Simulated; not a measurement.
LiBr:
```cif
data_Br4Li4
_chemical_formula_sum 'Li4 Br4'
_space_group_name_H-M_alt 'Fm-3m'
_space_group_IT_number 225
_space_group_name_Hall '-F 4 2 3'
_cell_length_a 5.41099
_cell_length_b 5.41099
_cell_length_c 5.41099
_cell_angle_alpha 90.000
_cell_angle_beta 90.000
_cell_angle_gamma 90.000
loop_
_atom_site_label
_atom_site_type_symbol
_atom_site_symmetry_multiplicity
_atom_site_Wyckoff_symbol
_atom_site_fract_x
_atom_site_fract_y
_atom_site_fract_z
_atom_site_occupancy
Li1 Li 4 a 0.00000 0.00000 0.00000 1
Br1 Br 4 b 0.50000 0.50000 0.50000 1
```
(The calculation used a cell of 2 atoms; values per cell refer to that cell.)

This is the PBEsol-relaxed structure.

Problem. All from plane-wave PAW PBEsol, unless another level is named. Predict the electronic dielectric constant ε∞ (DFPT).

Solution. 3.56.

Problem. What about the Born charges (a third of the trace)?

Solution. Li +1.22, Br -1.22 e.

The cell was relaxed with PBEsol under the symmetry of its start. Spin–orbit coupling is left out wherever it is not named.

Potentials: the later of the program's two PAW sets.
